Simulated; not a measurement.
Q: Each is relaxed and computed with r²SCAN (plane waves, PAW). Which is the only one with a gap?
A) BaTiO3, P4mm (Ti on 1b, Ba on 1a, O on 1b, O on 2c)
B) TiPOs, P-62m (Ti on 3g, P on 2c, P on 1b, Os on 3f)
C) TiSi2, Cmcm (Si on 4c, Si on 4c, Ti on 4c)
D) TiC, rock salt

A: A, BaTiO3, P4mm (Ti on 1b, Ba on 1a, O on 1b, O on 2c). BaTiO3: gap 2.23 eV (indirect); TiSi2: metal; TiPOs: metal; TiC: metal. Standing as an ambient phase not checked: TiPOs, P-62m (Ti on 3g, P on 2c, P on 1b, Os on 3f). Unstable at this level: BaTiO3, P4mm (Ti on 1b, Ba on 1a, O on 1b, O on 2c). All cells were relaxed under the symmetry of their starts (and spin orders); stability against distortions was not tested throughout. Rows with no word on spin ran without spin polarisation. Spin–orbit coupling is left out wherever it is not named.

Potentials: the later of the program's two PAW sets.
